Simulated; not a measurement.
Relaxed KNbO$_{3}$ (cubic perovskite):

```xyz
5
Lattice="4.0264 0.0000 0.0000 0.0000 4.0264 0.0000 0.0000 0.0000 4.0264" Properties=species:S:1:pos:R:3 pbc="T T T"
K      0.0000     0.0000     0.0000
Nb     2.0132     2.0132     2.0132
O      0.0000     2.0132     2.0132
O      2.0132     2.0132     0.0000
O      2.0132     0.0000     2.0132
```

Two-dimensional scan of atom 1 (K, nearest neighbour O at 2.847 Å; its periodic images, 4.0 Å or more away, move with it): u runs along (0.707, 0.707, 0.000), v along (0.000, 0.000, 1.000) (Cartesian). Cell and other atoms are fixed.

Calculation: PBE (plane waves to 420 eV, PAW, scalar-relativistic). k mesh 7×7×7 (Γ-centred), Fermi-Dirac smearing 0.05 eV. Energies are smeared free energies. KNbO3 is run without spin polarisation. KNbO3 was relaxed with its symmetry unable to fall. This is a high-temperature form of KNbO3. ΔE is measured from the undisplaced structure. Axes are in Å.

Estimate the ΔE (meV/cell) for all points of the grid u = -0.430, -0.215, 0.000, 0.215, 0.430 by v = -0.430, -0.215, 0.000, 0.215, 0.430.

ΔE (meV/cell), with u across and v down:

```tsv
v \ u	-0.430	-0.215	0.000	0.215	0.430
-0.430	903	483	353	483	903
-0.215	511	182	85	182	511
0.000	388	87	0	87	388
0.215	511	182	85	182	511
0.430	903	483	353	483	903
```

(A displaced cell: forces are minus the slopes of the energy, force constants its curvatures, and phonons follow from these.)
